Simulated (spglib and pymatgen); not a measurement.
The cell below is in an arbitrary setting: basis, origin, orientation and order of atoms are not standard.

```
CELL_PARAMETERS angstrom
     -2.23427    -2.26359     2.37206
     -3.27543     1.67092    -1.49066
      3.12691    -4.46854    -1.31892
ATOMIC_POSITIONS crystal
  Au 0.20543 0.72598 0.06474
  Pd 0.70543 0.22598 0.06474
  Pd 0.70543 0.22598 0.56474
  Pd 0.20543 0.72598 0.56474
```

Reduce this cell to its standard setting and name the space group.

Cubic, point group m-3m, Pearson symbol cP4, Cu3Au type structure; the primitive cell holds 4 atoms. Sites, in one of the equivalent choices of origin:

Space group Pm-3m (No. 221); a = b = c = 3.968 Å, α = β = γ = 90.00°

```tsv
atom	site	symmetry	x	y	z
Pd	3c	4/mm.m	0.0000	0.5000	0.5000
Au	1a	m-3m	0.0000	0.0000	0.0000
```

The structure is the DFT-relaxed one (GGA, GGA+U or r2SCAN) of Materials Project entry mp-999298. Worked out with spglib and pymatgen to 0.01 Å.
